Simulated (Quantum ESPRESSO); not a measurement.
```
CELL_PARAMETERS angstrom
     -2.64129     2.64129     2.64129
      2.64129    -2.64129     2.64129
      2.64129     2.64129    -2.64129
ATOMIC_POSITIONS crystal
  Si 0.00000 0.00000 0.00000
  F  0.00000 0.64876 0.00000
  F  0.35124 0.35124 0.35124
  F  0.64876 0.00000 0.00000
  F  0.00000 0.00000 0.64876
```
The cell was made here from a computed Materials Project entry: F2 and its equivalents moved by 0.04 Å along (-0.58, 0.58, -0.58), space group kept. The parent is SiF4 in I-43m; whether this form has been observed was not checked. Stability against distortions was not tested.

A lattice sum over point charges, one formal value an element (Si +4, F -1), with no Sternheimer factor, costs far less than a self-consistent run. Taken along the main axis of each site's self-consistent tensor, it gives:

```tsv
site	V along that axis, point charges (a.u.)
F (atoms 2, 3, 4, 5)	0.286
```

**Question.** How do the values of the PAW reconstruction of the field gradient on a scalar-relativistic PBE ground state (a modified build of Quantum ESPRESSO, JTH datasets) compare?

**Answer.** 
```json
[
 {"site": "F", "Vzz, PAW (a.u.)": "1.442", "PAW over point charges": "5.0"}
]
```
  Cores are frozen. Against all-electron runs on small test molecules, this scheme's |Vzz| missed by −6 to +4 % (−29 % in KF) on F.
